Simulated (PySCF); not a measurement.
What different calculations give for C3H5BF2 (SMILES FB1CC[C@@H]1F)

| quantity | value | level | conditions |
|---|---|---|---|
| dipole moment | 2.33 D | PBE/def2-TZVP, PySCF | [1] |
| dipole moment | 2.43 D | r2SCAN/def2-TZVP, PySCF | [1] |
| highest occupied level | -6.73 eV | PBE/def2-TZVP, PySCF | [1] |
| highest occupied level | -7.05 eV | r2SCAN/def2-TZVP, PySCF | [1] |
| mean static polarisability | 49.4 bohr³ | PBE/def2-TZVP, PySCF | [1] |
| mean static polarisability | 48.0 bohr³ | r2SCAN/def2-TZVP, PySCF | [1] |
| orbital gap | 4.96 eV | PBE/def2-TZVP, PySCF | [1] |
| orbital gap | 5.63 eV | r2SCAN/def2-TZVP, PySCF | [1] |

[1] gas phase, geometry PBE-D3(BJ)/def2-SVP.

Levels differ between rows, so values are not all on one footing.
